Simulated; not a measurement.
ZrSe$_{2}$ (fluorite, Fm-3m) at seven volumes, plane-wave PAW HSE06, scaled uniformly. One row is withheld.

| V (Å³/atom) | P (GPa) |
|---|---|
| 21.416 | 10.68 |
| 22.122 | 6.56 |
| 22.829 | 3.07 |
| 23.535 | 0.00 |
| 24.241 | -2.59 |
| 24.947 | -4.79 |
| 25.653 | ? |

Problem. Fit the shown pressures and predict the withheld one.

Solution. P = (3/2)B₀(x^(7/2) − x^(5/2))[1 + (3/4)(B′ − 4)(x − 1)] with x = (V₀/V)^(2/3). Least squares on the six rows gives V₀ = 23.540 Å³/atom, B₀ = 93.1 GPa, B′ = 4.08. At V = 25.653, x = 0.9443 and P = -6.72 GPa. The run itself gave -6.71 GPa.

A made-up cell: these elements were put on the sites of a structure type; neither database checked (COD, Materials Project) lists it. COD files the formula under space group No. 164, so this cell is another polymorph or a model. Whether it is the stable phase at ambient conditions was not checked. The HSE06 relaxation kept the symmetry of its start; whether a distortion lowers the energy is not shown. The run is not spin-polarised. At the relaxed volume the hybrid run shows a gap of only about 0.1 eV on its 6×6×6 k-mesh; whether it survives on a denser mesh was not checked.

Potentials: the later of the program's two PAW sets.
